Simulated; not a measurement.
**La3In: input and output**

Input file of the program:

```yaml
crystal:
  lattice:
    - [5.10302552, 0.04990237, 0.0001661]
    - [0.04990237, 5.09503628, -0.0232638]
    - [0.0001661, -0.0232638, 5.0444786]
  atoms:
    - { symbol: La, position: [0.963531, 0.489332, 0.53497] }
    - { symbol: La, position: [0.481238, 0.98159, 0.490577] }
    - { symbol: La, position: [0.483001, 0.462442, 0.971124] }
    - { symbol: In, position: [0.015746, 0.984528, 0.042565] }
kpoints:
  mp_grid: { grid: [4, 4, 4], shift: [0.5, 0.5, 0.0] }
magnetization:
  spin_polarized: false
scf:
  occupations: { method: fermi_dirac }
  lower_state_search: "off"
  max_iter: 200
hamiltonian:
  pseudopotentials: { kind: paw }
  xc: r2scan
basis:
  ecutwfc: 500
  fft_grid_basis: typed
output:
  forces: true
  stress: true
  eigenvalues: true
  bader: true
  populations: true
  elf: true
  write_potential: true
  volumetric_format: npy
  dos:
    e_range: [-12, 8]
    de: 0.05
    projected: { site_lists: { In: [In], La: [La] } }
checkpoint:
  read: saved_state
```

The saved state is an earlier solution for the same cell, perhaps on another mesh. 

Excerpt of what it printed:

```
La: projections on atomic orbitals take those of the free atom [Kr 4d10] 4f0 5s2 5p6 5d1 6s2, of charge +0.00 (hamiltonian.pseudopotentials.projection_atoms); the dataset's partial waves leave at most 1.9e-5 of an orbital's norm unspanned inside its sphere
Pseudopotentials: kind: paw
Pseudopotential: La, paw, valence charge 11, recommended cutoff 500 eV (meta_gga), La.paw
Pseudopotential: In, paw, valence charge 13, recommended cutoff 500 eV (meta_gga), In.paw
Functional definition: r2SCAN
  exchange = r2scan_x(k0 = k0, k1 = k1, a1 = a1)
  correlation = r2scan_c
Crystal: 4 atoms, lattice volume = 131.142 Å³
Basis set: ecut = 500 eV, 3321 PW (Γ), exchange–correlation on 160×160×160 points (64 copies of the dense FFT grid, shifted against one another)
Bands: 28, of which v1, the nominal top of the filled ones, is band 23 counted from 1 (22 counted from 0)
Symmetry: 1 space group operations
Space group: P1 (ITA 1), of the structure as read, at distance tolerance 5.1e-5 Å
k-points: 32 of 64 (time reversal used)
Initial density: read from a saved state, or passed on in memory by an earlier SCF of this step, an earlier step, the calling program or the single point that the run made first
Functional: x = r2scan, c = r2scan; τ floored in thin density (d = 2e-4 eV/Å³)
SCF iter   1: F=-24407.2892 eV  Δρ=4.34e-4  dr2=5.85e-5  dr2_τ=6.87e-4
SCF iter   2: F=-24407.2895 eV  Δρ=2.34e-4  dr2=1.92e-5  dr2_τ=1.77e-5
SCF iter   3: F=-24407.2895 eV  Δρ=3.10e-5  dr2=1.86e-6  dr2_τ=1.57e-7
SCF iter   4: F=-24407.2895 eV  Δρ=1.52e-5  dr2=2.73e-7  dr2_τ=3.29e-8
SCF iter   5: F=-24407.2895 eV  Δρ=3.71e-6  dr2=2.94e-8  dr2_τ=9.63e-10
Free energy (F): -24407.2895 eV
Harris-Foulkes:  -24407.2895 eV  (|F-HF|=9.98e-9)
Internal energy: -24407.1306 eV  (E = F + TS)
E sigma→0 (E₀):  -24407.2101 eV
Entropy (-TS):   -0.1588 eV (-39.709 meV/atom)
Fermi energy:    11.4776 eV
--- Per-component energies (eV) ---
  E_band       = -150.7155
  E_kinetic    = 823.2446
  E_local      = -2127.4704  (includes V_loc(G=0)·N_el)
  E_nonlocal   = 645.4833
  E_hartree    = 781.2611
  E_xc         = -598.5515
  E_vxc        = -590.3471  (∫ρ·V_xc dr)
  E_paw        = -20494.1367  (= ΣΔE_a)
  E_vpaw       = -496.7402  (= ΣTr[D̂ρ^β])
  E_aug_tail   = 0.0000  (compensation charges beyond the density's cutoff)
  E_vtau       = 32.5950  (kinetic-family band-sum trace: ∫τ·v_τ [+ j·A + Jᵃ·Aᵃ] dr)
  E_ewald      = -3438.1321
  E_core_change = 1.1711  (= ΣΔE_core)
  E_smearing   = -0.1588  (= −TS)
--- Stress (GPa, compression-positive) ---
        0.2184      -0.2058       0.4424
       -0.2058      -0.2973       0.0952
        0.4424       0.0952       0.1249
  P = ⅓ Tr σ = 0.0153 GPa (0.153 kbar)
--- Bader charges: 4 sites ---
  site symbol  charge [e]  shift [e]
     0     La      0.5519     0.0000
     1     La      0.5942     0.0000
     2     La      0.5340     0.0000
     3     In     -1.6801     0.0000
```

Origin: a known structure type with other elements, at an estimated volume, so it need not be a known compound. Caveats: many states at the Fermi level without spin polarisation, so a magnetic state may lie lower; the k mesh is coarse if the cell is a metal; f levels without a U or exact exchange are poorly placed.

Timing: the run behind this (4 atoms in its input) took 80 s of wall time on one thread (processor not recorded). The program was a development build.
